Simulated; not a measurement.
Monolayer CaI2 (1T, P-3m1 in the vacuum cell, 3 atoms) under equal strain ε along x and y, atoms relaxed, the unnamed program at the r²SCAN+D4 level (PAW). Strained cells keep size and symmetry, so buckling is not allowed; words on stability below refer to the unstrained layer.

```csv
ε (%),tension xx (N/m),gap on the k-mesh (eV)
-4,-1.22,4.01
-2,-0.55,4.20
0,0.00,4.37
2,?,?
4,0.86,4.59
```

Question: Fit the shown tensions and predict the withheld one.

Answer: A parabola gives σ = 0.01 + 25.9ε + (-116)ε² N/m, whose slope estimates C11 + C12. At ε = 0.02 that is 0.48 N/m. The run itself gave 0.47 N/m.

Question: Do the same for the gap, with a straight line.

Answer: E_g = 4.33 + (7.16)ε eV gives 4.47 eV. The run gave 4.51 eV.

The layer was cut from a bulk entry of the Materials Project (measured or hypothetical); whether that bulk phase is the ambient one, and whether the layer has been isolated, was not checked. The cell was relaxed with r²SCAN+D4 under the symmetry of its start; whether a distortion lowers the energy is not shown. Spin–orbit coupling is left out wherever it is not named.

Potentials: the later of the program's two PAW sets.
